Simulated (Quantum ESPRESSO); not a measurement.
**Quadrupole interaction in K$_{2}$CO$_{3}$**

```
K2CO3
1.0
    5.74213     0.00000     0.00000
   -2.87106     4.97283     0.00000
    0.00000     0.00000     6.81586
K C O
4 2 6
Direct
  0.66667   0.33333   0.75000
  0.33333   0.66667   0.25000
  0.00000   0.00000   0.50000
  0.00000   0.00000   0.00000
  0.33333   0.66667   0.75000
  0.66667   0.33333   0.25000
  0.59378   0.79689   0.75000
  0.40622   0.20311   0.25000
  0.79689   0.59378   0.25000
  0.20311   0.40622   0.75000
  0.20311   0.79689   0.75000
  0.79689   0.20311   0.25000
```
The geometry is a computed Materials Project entry, not a measured one. It is K2CO3 in P6₃/mmc; whether this form has been observed was not checked. Stability against distortions was not tested. Forces on the atoms reach 0.14 eV/Å at this level.

Principal values are ordered |Vxx| ≤ |Vyy| ≤ |Vzz|, η = (Vxx − Vyy)/Vzz, and C_Q = eQVzz/h is given by its size. Cores are frozen. Against all-electron runs on small test molecules, this scheme's |Vzz| missed by +10 % on K, +9 % on C, −2 to +6 % on O. Where η passes 0.9 the sign of Vzz means little. Static lattice: thermal averaging is not included.

Quadrupole moments taken as inputs (sizes, barn, from the tables of PySCF and pymatgen): ³⁹K 0.0585, ¹⁷O 0.0256.

Task: What do the calculations give at each independent site (field gradients by the PAW reconstruction of the field gradient on a scalar-relativistic PBE ground state (a modified build of Quantum ESPRESSO, JTH datasets), 22.5 Ha, k-mesh 5×5×4 through Γ)?

Result: 
```tsv
site	site symmetry	Vzz (a.u.)	η_Q	∣C_Q∣ (MHz)
K1 (atoms 1, 2)	-6m2	0.454	0.00	6.24 (³⁹K)
K2 (atoms 3, 4)	-3m	-0.050	0.00	0.69 (³⁹K)
C (atoms 5, 6)	-6m2	0.370	0.00	–
O (atoms 7, 8, 9, 10, 11, 12)	mm2	-1.210	0.97	7.28 (¹⁷O)
```
